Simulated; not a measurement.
LuPd$_{3}$:
```
LuPd3
1.0
    4.08897     0.00000     0.00000
    0.00000     4.08897     0.00000
    0.00000     0.00000     4.08897
Lu Pd
1 3
Cartesian
  0.00000   0.00000   0.00000
  0.00000   2.04448   2.04448
  2.04448   0.00000   2.04448
  2.04448   2.04448   0.00000
```

Relaxed with PBE. Special points in fractions of this cell's reciprocal vectors: Γ (0.000, 0.000, 0.000); X (0.000, 0.500, 0.000); M (0.500, 0.500, 0.000); R (0.500, 0.500, 0.500).

Q: List the band energies nearest the Fermi level at these points for the unnamed program at the PBE level (PAW).

A: In eV from the Fermi level; about four levels below and three above (degenerate sets whole), none deeper than 8.9 eV; points with the same levels are listed once.

```
k                                below                above
-  -----------------------------------  -------------------
Γ  -2.13 -2.13 -2.13 -0.90 -0.90 -0.39       0.04 0.04 0.04
X        -1.50 -1.50 -1.41 -1.40 -0.76       0.04 2.59 2.59
M        -1.69 -1.69 -1.38 -1.22 -0.79  1.98 1.98 3.42 3.42
R        -1.80 -1.80 -0.27 -0.27 -0.27  0.98 1.52 1.52 1.52
```

Space group Pm-3m (Cu3Au type). The workflow started from an entry of the Crystallography Open Database (COD). Its standing as an ambient phase is unchecked. The PBE relaxation kept the symmetry of its start; its stability against distortions is not shown here. No spin polarisation was allowed. Spin–orbit coupling is left out wherever it is not named.

Potentials: the later of the program's two PAW sets.
